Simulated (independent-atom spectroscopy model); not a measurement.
Model calculation of the refractive index n = 1 − δ + i β from Henke atomic scattering factors, independent atoms; the tables cover 30 eV to 30 keV.

The intended calculation: Na₂CuAsCO₇, density 3.163 g/cm³, photon energy 9251.7 eV.

Question: This was typed. What does the program do?

```yaml
formula: Na2CuAsCO7
density: 3.163   # g/cm3
photon_energy: 100000   # eV
```

Answer: It refuses the input: photon energy outside the tables. The typed 100000 eV is above 30 keV. The sound input gives δ = 7.080e-06 and β = 2.423e-07.
